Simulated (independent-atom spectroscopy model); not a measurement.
X-ray reflectivity of HfN / GaP / TiSi₂ / Al₂O₃

Simulated: specular X-ray reflectivity by Parratt recursion with Névot-Croce roughness and Henke factors; no beam divergence or background; θ is the grazing angle of incidence, not 2θ. Photon energy 8047.8 eV; layers from the top.

| layer | density (g/cm³) | thickness (nm) | roughness of its top (nm) |
| --- | --- | --- | --- |
| HfN | 12.98 | 2.9 | 0.59 |
| GaP | 3.63 | 16 | 0.77 |
| TiSi₂ | 3.56 | 1.75 | 0.43 |
| Al₂O₃ | 3.95 | substrate | 0.58 |

```
θ (°)  log₁₀ R
  0.1    -0.02
 0.15    -0.03
  0.2    -0.04
 0.25    -0.07
  0.3    -0.37
 0.35    -0.51
  0.4    -0.75
 0.45    -0.85
  0.5    -0.96
 0.55    -1.12
  0.6    -1.27
 0.65    -1.39
  0.7    -1.50
 0.75    -1.65
  0.8    -1.81
 0.85    -1.94
  0.9    -2.07
 0.95    -2.23
    1    -2.40
 1.05    -2.56
  1.1    -2.71
 1.15    -2.90
  1.2    -3.10
 1.25    -3.28
  1.3    -3.45
 1.35    -3.68
  1.4    -3.93
 1.45    -4.08
  1.5    -4.20
 1.55    -4.41
  1.6    -4.58
 1.65    -4.55
  1.7    -4.54
 1.75    -4.65
  1.8    -4.75
 1.85    -4.72
  1.9    -4.70
 1.95    -4.79
    2    -4.94
 2.05    -5.01
```

The reflectivity stays below one half from 0.3° on. Away from its ends the grid shows 2 minima deeper than 0.02 in log₁₀ R, and log₁₀ R is -5.0 at 2.05°.
